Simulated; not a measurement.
GaN:
```yaml
crystal:
  lattice:
    - [3.15426, 0.00000, 0.00000]
    - [-1.57713, 2.73167, 0.00000]
    - [0.00000, 0.00000, 7.59751]
  atoms:
    - { symbol: Ga, position: [0.66667, 0.33333, 0.25000] }
    - { symbol: Ga, position: [0.33333, 0.66667, 0.75000] }
    - { symbol: N, position: [0.00000, 0.00000, 0.75000] }
    - { symbol: N, position: [0.00000, 0.00000, 0.25000] }
```

Tensor components refer to the Cartesian frame of this cell.

Problem. Give the high-frequency dielectric tensor and the Born effective charge tensors of the independent atoms from DFPT, LDA (plane waves, PAW).

Solution. 
ε∞:
```
5.45  0.00  0.00
0.00  5.45  0.00
0.00  0.00  3.06
```
Z* of atom 1 (Ga), rows: field, columns: displacement, in e:
```
3.05  0.00  0.00
0.00  3.05  0.00
0.00  0.00  0.90
```
Z* of atom 3 (N), rows: field, columns: displacement, in e:
```
-3.05   0.00   0.00
 0.00  -3.05   0.00
 0.00   0.00  -0.90
```

Space group P6_3/mmc. The workflow started from a Materials Project entry (that database holds measured and hypothetical structures alike); the Crystallography Open Database copy checked does not list it. It is not the phase usual at ambient conditions (space group No. 186, 216). The LDA relaxation kept the symmetry of its start; phonons on a q-mesh show weakly imaginary modes. A crystal of weakly bound layers computed without a dispersion correction: the cell and the soft elastic constants depend strongly on that. Spin–orbit coupling is left out wherever it is not named.

Potentials: the later of the program's two PAW sets.
